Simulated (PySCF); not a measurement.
A molecule has these computed properties:

| Item | Result |
|---|---|
| dipole moment (M06-2X/def2-TZVP, PySCF; gas phase, geometry B3LYP-D3(BJ)/def2-SVP) | 2.75 D |
| dipole moment (PBE/def2-TZVP, PySCF; gas phase, geometry B3LYP-D3(BJ)/def2-SVP) | 2.27 D |
| mean static polarisability (M06-2X/def2-TZVP, PySCF; gas phase, geometry B3LYP-D3(BJ)/def2-SVP) | 87.7 bohr³ |
| highest occupied level (PBE/def2-TZVP, PySCF; gas phase, geometry B3LYP-D3(BJ)/def2-SVP) | -6.41 eV |
| orbital gap (M06-2X/def2-TZVP, PySCF; gas phase, geometry B3LYP-D3(BJ)/def2-SVP) | 8.69 eV |
| orbital gap (PBE/def2-TZVP, PySCF; gas phase, geometry B3LYP-D3(BJ)/def2-SVP) | 4.71 eV |
| highest occupied level (M06-2X/def2-TZVP, PySCF; gas phase, geometry B3LYP-D3(BJ)/def2-SVP) | -8.65 eV |
| mean static polarisability (PBE/def2-TZVP, PySCF; gas phase, geometry B3LYP-D3(BJ)/def2-SVP) | 92.0 bohr³ |

Problem. Identify it.
A) C2H6ClFSi2 (SMILES F[C@H]1C[SiH2][Si@H]1Cl)
B) CH6GeOSi (SMILES [CH2]1O[SiH2][GeH2]1)
C) CH4Cl2NTa (SMILES [CH3][Ta](=[NH])([Cl])[Cl])
D) CH3FO2Si2 (SMILES O=C1O[Si@H](F)[SiH2]1)

Solution. A, C2H6ClFSi2 (SMILES F[C@H]1C[SiH2][Si@H]1Cl). The others differ: CH4Cl2NTa (SMILES [CH3][Ta](=[NH])([Cl])[Cl]) has dipole moment 1.38 D (PBE/def2-TZVP, PySCF; gas phase, geometry PBE0-D3(BJ)/def2-SVP) and orbital gap 4.00 eV (PBE/def2-TZVP, PySCF; gas phase, geometry PBE0-D3(BJ)/def2-SVP); CH3FO2Si2 (SMILES O=C1O[Si@H](F)[SiH2]1) has dipole moment 3.40 D (PBE/def2-TZVP, PySCF; gas phase, geometry PBE0-D3(BJ)/def2-SVP) and mean static polarisability 70.1 bohr³ (PBE/def2-TZVP, PySCF; gas phase, geometry PBE0-D3(BJ)/def2-SVP); CH6GeOSi (SMILES [CH2]1O[SiH2][GeH2]1) has dipole moment 1.05 D (PBE/def2-TZVP, PySCF; gas phase, geometry TPSSh-D3(BJ)/def2-SVP) and mean static polarisability 75.3 bohr³ (PBE/def2-TZVP, PySCF; gas phase, geometry TPSSh-D3(BJ)/def2-SVP).
